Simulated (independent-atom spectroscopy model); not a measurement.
Simulated: angle-resolved photoelectron peak ratio of a uniform film on a substrate, with effective attenuation lengths from TPP-2M inelastic mean free paths (nominal band gaps) corrected for elastic scattering by the single-scattering albedo, Dirac-Hartree-Slater cross sections, magic-angle geometry in the dipole approximation. Angles are from the surface normal. Film MgO (3.19 g/cm³) on Si (2.33 g/cm³), photon energy 1486.7 eV, peaks Mg 1s (film) and Si 2s (substrate).

Attenuation lengths: 0.571 nm for the film peak in the film, 2.83 nm for the substrate peak in the film and 2.75 nm in the substrate.

Problem. The model is R = R∞·[1 − exp(−d/(L_f cos θ))]/exp(−d/(L_s cos θ)), with L_f and L_s the lengths of the film and substrate peaks in the film, and R∞ = 2.375 the ratio of the two bulk signals. How thick is the film?

| emission angle (°) | film/substrate ratio |
| --- | --- |
| 0 | 27.2 |
| 10 | 28.2 |
| 20 | 31.8 |
| 30 | 39.6 |
| 40 | 57.2 |
| 45 | 74.6 |
| 50 | 105 |
| 55 | 166 |

Solution. d = 6.9 nm. At normal emission 1 − exp(−d/L_f) = 1.00 and exp(−d/L_s) = 0.0874, which gives R ≈ 27.2.
